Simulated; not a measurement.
Relaxed-ion elastic tensor of TiO (rock salt, Fm-3m) in GPa (Voigt order), LDA (plane waves, PAW); density 5.80 g/cm³, 9.14 Å³ per atom.

```json
[
 {"": "1", "1": "630", "2": "92.2", "3": "92.2", "4": "0.0", "5": "0.0", "6": "0.0"},
 {"": "2", "1": "92.2", "2": "630", "3": "92.2", "4": "0.0", "5": "0.0", "6": "0.0"},
 {"": "3", "1": "92.2", "2": "92.2", "3": "630", "4": "0.0", "5": "0.0", "6": "0.0"},
 {"": "4", "1": "0.0", "2": "0.0", "3": "0.0", "4": "24.8", "5": "0.0", "6": "0.0"},
 {"": "5", "1": "0.0", "2": "0.0", "3": "0.0", "4": "0.0", "5": "24.8", "6": "0.0"},
 {"": "6", "1": "0.0", "2": "0.0", "3": "0.0", "4": "0.0", "5": "0.0", "6": "24.8"}
]
```

Task: Is the crystal mechanically stable?

Result: Yes: the smallest eigenvalue of C is 24.8 GPa.

Task: Work out the Voigt and Reuss bounds. Is their mean of use?

Result: K_V = 272, K_R = 272; G_V = 122, G_R = 38.9 GPa. The bounds lie so far apart that a Hill average or a Debye temperature from it would say little.

The workflow started from an entry of the Crystallography Open Database (COD), which files this formula under 2 space groups. Its standing as an ambient phase is unchecked. The LDA relaxation kept the symmetry of its start; of distortions, only those at the zone centre were tested. No spin polarisation was allowed. As this level gives no gap, shear constants depend on the k-mesh and smearing (Fermi–Dirac, 0.1 eV here).

Potentials: the later of the program's two PAW sets.
